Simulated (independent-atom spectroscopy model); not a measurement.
k-ratios are calculated against notional pure-element standards by Monte Carlo with 8000 tracks; absorption is included, secondary fluorescence is not, and H to Be give no line.

Question: At 25 keV and take-off angle 40° a compound of density 3.848 g/cm³ gives the k-ratios Cs Lα 0.318, Cu Kα 0.332, Cl Kα 0.225. It holds only these elements. What is its simplest formula?

Answer: The composition follows by iterating the matrix correction: CsCu₂Cl₃, with mass fractions Cs 36.3 %, Cu 34.7 %, Cl 29.0 %. The matrix corrections, mass fraction over k-ratio, are Cs 1.14, Cu 1.04, Cl 1.29; the escaping fractions of the generated X-rays are Cs 0.80, Cu 0.92, Cl 0.62.

Run: 1.2 s of CPU time on 1 thread of Intel(R) Xeon(R) Processor @ 2.60GHz (shared host), peak memory 0.87 GiB. The time includes the standards where they had not yet been cached.
